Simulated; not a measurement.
Hf2CO2:
```
CELL_PARAMETERS angstrom
      3.27444     0.00000     0.00000
     -1.63722     2.83575     0.00000
      0.00000     0.00000    36.00000
ATOMIC_POSITIONS crystal
  O  0.33333 0.66667 0.43574
  Hf 0.66667 0.33333 0.46169
  C  0.00000 0.00000 0.50000
  Hf 0.33333 0.66667 0.53831
  O  0.66667 0.33333 0.56426
```
The layer is periodic in x and y and isolated along z.

Relaxed with PBE. Independent particles, no excitons; A = (ω/c) L ε₂ for a thin sheet at normal incidence, 0.1 eV broadening.

**Question.** Tabulate the absorbance from PBE (plane waves, PAW).

**Answer.** 

```csv
E (eV),A xx (%)
0.2,0.0
0.4,0.0
0.6,0.0
0.8,0.0
1.0,0.0
1.2,0.0
1.4,0.0
1.6,0.0
1.8,0.0
2.0,0.2
2.2,9.5
2.4,20.8
2.6,27.2
2.8,14.8
3.0,9.3
3.2,6.4
3.4,5.0
3.6,4.5
3.8,4.4
4.0,5.8
4.2,6.1
4.4,6.0
4.6,6.2
4.8,6.8
5.0,10.6
5.2,11.4
5.4,9.6
5.6,10.4
5.8,9.8
6.0,8.9
6.2,12.5
6.4,12.1
6.6,10.7
6.8,14.0
7.0,12.0
7.2,14.7
7.4,20.9
7.6,19.9
7.8,28.9
8.0,37.8
```

Space group P-3m1 (M2XT2 MXene (fcc sites)-type). The layer was typed in or built on a layer type; whether it exists free-standing was not checked. The cell was relaxed with PBE under the symmetry of its start; its stability against distortions is not shown here. The run is not spin-polarised. Spin–orbit coupling is left out wherever it is not named.

Potentials: the earlier of the program's two PAW sets.
